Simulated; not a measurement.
CaZn$_{2}$As$_{2}$:
```
CELL_PARAMETERS angstrom
      4.11954     0.00000     0.00000
     -2.05977     3.56762     0.00000
      0.00000     0.00000     6.90570
ATOMIC_POSITIONS crystal
  Ca 0.00000 0.00000 0.00000
  Zn 0.33333 0.66667 0.63081
  Zn 0.66667 0.33333 0.36919
  As 0.33333 0.66667 0.25731
  As 0.66667 0.33333 0.74269
```

Tensor components refer to the Cartesian frame of this cell.

Problem. Give the high-frequency dielectric tensor and the Born effective charge tensors of the independent atoms from DFPT, PBEsol in a plane-wave PAW code.

Solution. 
ε∞:
```
13.5  0.00  0.00
0.00  13.5  0.00
0.00  0.00  12.6
```
Z* of atom 1 (Ca), rows: field, columns: displacement, in e:
```
2.33  0.00  0.00
0.00  2.33  0.00
0.00  0.00  3.48
```
Z* of atom 2 (Zn), rows: field, columns: displacement, in e:
```
1.98  0.00  0.00
0.00  1.98  0.00
0.00  0.00  1.60
```
Z* of atom 4 (As), rows: field, columns: displacement, in e:
```
-3.14   0.00   0.00
 0.00  -3.14   0.00
 0.00   0.00  -3.34
```

Static charges for comparison (Bader): Ca1 +1.36, Zn2 +0.46, As4 -1.14 e. Born charges measure polarisation by displacement and can exceed these by far.

Space group P-3m1. The workflow started from a Materials Project entry (that database holds measured and hypothetical structures alike); the Crystallography Open Database files this formula in space group No. 164, but the cells were not matched. Whether it is the stable phase at ambient conditions was not checked. The cell was relaxed with PBEsol under the symmetry of its start; whether a distortion lowers the energy is not shown. Scalar-relativistic: spin–orbit coupling is off unless named, which matters more the heavier the elements.

Potentials: the later of the program's two PAW sets.
